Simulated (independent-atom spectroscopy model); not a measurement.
Model calculation of the refractive index n = 1 − δ + i β from Henke atomic scattering factors, independent atoms; the tables cover 30 eV to 30 keV.

The intended calculation: NaLa₂TaTi₂O₁₀, density 5.426 g/cm³, photon energy 676.8 eV.

Question: This was typed. What does the program do?

```yaml
formula: NaLa2TaTi2O10
density: 5.426   # g/cm3
photon_energy: 0.6768   # eV
```

Answer: It refuses the input: photon energy outside the tables. The energy was typed in keV where eV is read. The sound input gives δ = 1.353e-03 and β = 6.153e-04.
